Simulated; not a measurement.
Settings compared: TlIn

Run with:

```bash
dft run input.yaml --threads 1 --pin off --max-ram 2560MiB --backend cpu --events-out ev --progress --plain --runs-dir out
```

input.yaml:

```yaml
crystal:
  lattice:
    - [0.0, 3.140013, 3.140013]
    - [3.140013, 0.0, 3.140013]
    - [3.140013, 3.140013, 0.0]
  atoms:
    - { symbol: In, position: [0.0, 0.0, 0.0] }
    - { symbol: Tl, position: [0.5, 0.5, 0.5] }
  symmetry: { tolerance: 0.0003 }
kpoints:
  mp_grid: { grid: [5, 5, 5], shift: [0, 0, 0] }
magnetization:
  spin_polarized: false
scf:
  occupations: { method: fermi_dirac }
hamiltonian:
  pseudopotentials: { kind: paw }
  xc: r2scan
basis:
  ecutwfc: 500
output:
  forces: true
  stress: true
  eigenvalues: true
```

Origin of the cell: a known structure type with other elements, at an estimated volume, so it need not be a known compound.

The smearing width isn't typed, so it takes its default of 0.1 eV.

Output of this run (shortened):

```
Pseudopotentials: kind: paw
Pseudopotential: In, paw, valence charge 13, recommended cutoff 500 eV (meta_gga), In.paw
Pseudopotential: Tl, paw, valence charge 13, recommended cutoff 500 eV (meta_gga), Tl.paw
Functional definition: r2SCAN
  exchange = r2scan_x(k0 = k0, k1 = k1, a1 = a1)
  correlation = r2scan_c
Crystal: 2 atoms, lattice volume = 61.919 Å³
Basis set: ecut = 500 eV, 1591 PW (Γ), exchange–correlation on 144×144×144 points (64 copies of the dense FFT grid, shifted against one another)
Bands: 17, of which v1, the nominal top of the filled ones, is band 13 counted from 1 (12 counted from 0)
Symmetry: 48 space group operations
Space group: Fm-3m (ITA 225), of the structure as read, at distance tolerance 1.2e-3 Å
[… 7 lines left out …]
Initial density: superposition of atomic densities (neutral atoms: chi_scale 0, normalization atom), corrected by the library's trained network
Functional: x = r2scan, c = r2scan; τ floored in thin density (d = 2e-4 eV/Å³)
SCF iter   1: F=—  HF=-17070.238829 eV  Δρ=7.58e-3  dr2=2.57e-2  dr2_τ=9.44e-3
SCF iter   2: F=—  HF=-17070.239637 eV  Δρ=1.60e-3  dr2=7.60e-4  dr2_τ=7.13e-4
SCF iter   3: F=—  HF=-17070.240167 eV  Δρ=7.91e-4  dr2=1.74e-4  dr2_τ=1.58e-5
SCF iter   4: F=—  HF=-17070.240349 eV  Δρ=2.10e-4  dr2=2.60e-5  dr2_τ=8.04e-7
SCF iter   5: F=—  HF=-17070.240333 eV  Δρ=1.69e-5  dr2=1.21e-7  dr2_τ=6.61e-9
SCF iter   6: F=-17070.240333 eV  HF=-17070.240333 eV  Δρ=4.38e-6  dr2=1.15e-8  dr2_τ=7.92e-10
SCF 1 converged in 6 iterations: F = -17070.240333 eV  dr2 = 1.15e-8
SCF converged after 6 iterations
Free energy (F): -17070.240333 eV
Harris-Foulkes:  -17070.240333 eV  (|F-HF|=3.32e-9)
Internal energy: -17070.224034 eV  (E = F + TS)
E sigma→0 (E₀):  -17070.232184 eV
Entropy (-TS):   -0.016299 eV (-8.150 meV/atom)
Fermi energy:    8.696021 eV
--- Per-component energies (eV) ---
  E_band       = -74.449630
  E_kinetic    = 575.201265
  E_local      = -2176.916629  (includes V_loc(G=0)·N_el)
  E_nonlocal   = 683.371225
  E_hartree    = 838.107938
  E_xc         = -419.023631
  E_vxc        = -263.101213  (∫ρ·V_xc dr)
  E_paw        = -14374.036867  (= ΣΔE_a)
  E_vpaw       = -588.992224  (= ΣTr[D̂ρ^β])
  E_aug_tail   = 0.000025  (compensation charges beyond the density's cutoff)
  E_vtau       = 19.772861  (kinetic-family band-sum trace: ∫τ·v_τ [+ j·A + Jᵃ·Aᵃ] dr)
  E_ewald      = -2198.932664
  E_core_change = 2.005307  (= ΣΔE_core)
  E_smearing   = -0.016299  (= −TS)
  Σ components = -17070.240333   (vs F -17070.240333, Δ=0.00e0)
--- Forces (eV/Å), atoms counted from 1 ---
  atom   1  In    -0.000000     0.000000     0.000000
  atom   2  Tl     0.000000    -0.000000     0.000000
  max |Σ_I F_I| component: 0.0 eV/Å
--- Stress (GPa, compression-positive) ---
       -1.338781      -0.000000      -0.000000
       -0.000000      -1.338781       0.000000
       -0.000000       0.000000      -1.338781
  P = ⅓ Tr σ = -1.3388 GPa (-13.388 kbar)
```

The same input was run again with these changes:

1. `hamiltonian.dispersion` default → d3bjatm; `hamiltonian.xc` r2scan → rpbe; `scf.occupations.width` default → 0.025
2. `magnetization` { spin_polarized: false } → { spin_polarized: true } (starts: small); `basis.ecutrho_ratio` default → 6; `scf.initial_density.chi_scale` default → 0.3; typed moments: In1 0.2, Tl2 0.2
3. `hamiltonian.pseudopotentials` { kind: paw } → { kind: nc }
4. `scf.occupations.method` fermi_dirac → cold; `scf.occupations.width` default → 0.15

```json
{"run": "base", "end": "converged", "SCF iterations": "6", "P (GPa)": "-1.34", "max force component (eV/Å)": "0.000", "moment (μB)": "–", "ΔE(σ→0) (meV/atom)": "0"}
{"run": "1", "end": "converged", "SCF iterations": "6", "P (GPa)": "-10.82", "max force component (eV/Å)": "0.000", "moment (μB)": "–", "ΔE(σ→0) (meV/atom)": "–"}
{"run": "2", "end": "converged", "SCF iterations": "11", "P (GPa)": "-1.34", "max force component (eV/Å)": "0.000", "moment (μB)": "0.00", "ΔE(σ→0) (meV/atom)": "-0.04"}
{"run": "3", "end": "converged", "SCF iterations": "8", "P (GPa)": "-1.61", "max force component (eV/Å)": "0.000", "moment (μB)": "–", "ΔE(σ→0) (meV/atom)": "–"}
{"run": "4", "end": "converged", "SCF iterations": "6", "P (GPa)": "-1.40", "max force component (eV/Å)": "0.000", "moment (μB)": "–", "ΔE(σ→0) (meV/atom)": "-1.44"}
```

Energies are compared only where functional, datasets, charge and starting cell are the same.

Caveats of the base run: no spin-orbit coupling, though heavy elements are present; the k mesh is coarse if the cell is a metal.

Run 2: a starting moment was lost.
Run 3: the cutoff lies below the datasets' advice.

Time of the base run: 3.1 s on 1 thread of Arm Neoverse V2, with other jobs on the host, peak memory 0.49 GiB, from the program's own first density.
